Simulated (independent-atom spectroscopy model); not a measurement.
**X-ray reflectivity of InSb / ZrN / HfO₂ / Fe / SiC**

Calculated: specular X-ray reflectivity by Parratt recursion with Névot-Croce roughness and Henke factors; no beam divergence or background; θ is the grazing angle of incidence, not 2θ. Photon energy 8047.8 eV; layers from the top.

```
layer  density (g/cm³)  thickness (nm)  roughness of its top (nm)
 InSb             5.14            3.35                       0.34
  ZrN             6.32            17.4                       0.77
 HfO₂             8.45            3.66                       0.74
   Fe             7.22            19.1                       0.84
  SiC             3.21       substrate                       0.38
```

(θ (°), log₁₀ R): (0.070, -0.02), (0.090, -0.02), (0.110, -0.03), (0.130, -0.03), (0.150, -0.04), (0.170, -0.05), (0.190, -0.05), (0.210, -0.06), (0.230, -0.07), (0.250, -0.08), (0.270, -0.10), (0.290, -0.11), (0.310, -0.14), (0.330, -0.20), (0.350, -0.36), (0.370, -1.35), (0.390, -0.98), (0.410, -1.12), (0.430, -1.21), (0.450, -1.44), (0.470, -2.67), (0.490, -2.07), (0.510, -1.80), (0.530, -2.12), (0.550, -2.31), (0.570, -2.02), (0.590, -2.10), (0.610, -2.76), (0.630, -3.52), (0.650, -2.49), (0.670, -2.42), (0.690, -2.84), (0.710, -3.17), (0.730, -2.64), (0.750, -2.52), (0.770, -2.83), (0.790, -4.13), (0.810, -3.22), (0.830, -2.76), (0.850, -2.81), (0.870, -3.29), (0.890, -3.53), (0.910, -2.96), (0.930, -2.80), (0.950, -3.00), (0.970, -3.67), (0.990, -3.69), (1.010, -3.12), (1.030, -3.04), (1.050, -3.32), (1.070, -3.94), (1.090, -3.48), (1.110, -3.12), (1.130, -3.11), (1.150, -3.42), (1.170, -4.06), (1.190, -3.70), (1.210, -3.36), (1.230, -3.39), (1.250, -3.80)

The reflectivity stays below one half from 0.35° on. Away from its ends the grid shows 10 minima deeper than 0.02 in log₁₀ R, and log₁₀ R is -3.8 at 1.25°.
